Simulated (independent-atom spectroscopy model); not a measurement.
Angle-resolved photoemission from 0.62 nm GaN on SrTiO₃

Model calculation of the angle-resolved photoelectron peak ratio of a uniform film on a substrate, with effective attenuation lengths from TPP-2M inelastic mean free paths (nominal band gaps) corrected for elastic scattering by the single-scattering albedo, Dirac-Hartree-Slater cross sections, magic-angle geometry in the dipole approximation. Angles are from the surface normal. Film GaN (5.86 g/cm³) on SrTiO₃ (5.12 g/cm³), photon energy 5414.7 eV, peaks Ga 2s (film) and Ti 1s (substrate).

Attenuation lengths: 5.49 nm for the film peak in the film, 0.834 nm for the substrate peak in the film and 0.856 nm in the substrate.

The ratio is R = R∞·[1 − exp(−d/(L_f cos θ))]/exp(−d/(L_s cos θ)), with L_f and L_s the first two lengths and R∞ = 2.967 the ratio of the bulk signals, which holds the third.

```csv
emission angle (°),film/substrate ratio
0,0.667
10,0.684
20,0.742
30,0.856
40,1.07
45,1.25
50,1.52
55,1.94
```
